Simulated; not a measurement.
Polymorphs of TaAl, each relaxed with PBEsol (plane waves, PAW):

A: rock salt (Fm-3m)
a = b = c = 5.231 Å, α = β = γ = 90.00°

```csv
atom,site,symmetry,x,y,z
Ta,4a,m-3m,0.0000,0.0000,0.0000
Al,4b,m-3m,0.5000,0.5000,0.5000
```

B: L1₀ or tetragonal B2 (P4/mmm)
a = b = 2.807 Å, c = 4.155 Å, α = β = γ = 90.00°

```
atom  site  symmetry       x       y       z
----  ----  --------  ------  ------  ------
Ta      1a     4/mmm  0.0000  0.0000  0.0000
Al      1d     4/mmm  0.5000  0.5000  0.5000
```

Put the candidates in order of energy per atom at 0 K, lowest first, for PBEsol.

B (+0 meV/atom), A (+760 meV/atom)

Typed or built starts, not in the databases checked: A; B. Unstable at this level: A. All cells were relaxed under the symmetry of their starts (and spin orders); stability against distortions was not tested throughout. Rows with no word on spin ran without spin polarisation. Spin–orbit coupling is left out wherever it is not named.

Energies hold the estimated change up to a 700 eV cutoff; steps of a few meV lie near the error of the meshes.

Potentials: the earlier of the program's two PAW sets. The files were generated under PBE; for other functionals the program regenerates the frozen cores, and for LDA and PBEsol the local potential too.
